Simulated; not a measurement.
Crystals of one structure type (CsCl type), relaxed and computed with an electronic-structure code at the PBEsol level (PAW).

```
crystal       a (Å)  ΔH_f (eV/atom)  B₀ by P(V) fit (GPa)  highest Γ mode, no LO–TO term (cm⁻¹)
-------  ----------  --------------  --------------------  ------------------------------------
SiMo          3.020           -0.18                   228                                   289
MoP           2.974           -0.48                   255                                   214
MoSe          3.107           -0.02                   205                                   152
ZrMo     (withheld)      (withheld)            (withheld)                            (withheld)
MoPd          3.120            0.46                   239                                    68
TeMo          3.295            0.25                   174                                   147
MoW           3.142           -0.01                   300                                   186
```

### Question
Fill in the missing entries.

### Answer

- ZrMo, a (Å): 3.299
- ZrMo, ΔH_f (eV/atom): 0.07
- ZrMo, B₀ by P(V) fit (GPa): 161
- ZrMo, highest Γ mode, no LO–TO term (cm⁻¹): 203

Constructed cells (a structure type filled with these elements, in neither database checked): SiMo, CsCl type; MoP, CsCl type; MoSe, CsCl type. Typed or built starts, not in the databases checked: ZrMo, CsCl type; MoPd, CsCl type; TeMo, CsCl type; MoW, CsCl type. Unstable at this level: MoPd, CsCl type; with formation energies above zero, TeMo and ZrMo are unstable against the elements too. All cells were relaxed under the symmetry of their starts (and spin orders); stability against distortions was not tested throughout. Named crystals with no word on spin ran without spin polarisation. Spin–orbit coupling is left out wherever it is not named.

Potentials: the earlier of the program's two PAW sets. The files were generated under PBE; for other functionals the program regenerates the frozen cores, and for LDA and PBEsol the local potential too.

Formation energies count from the lowest solids of the elements computed at the same level, not from gases.
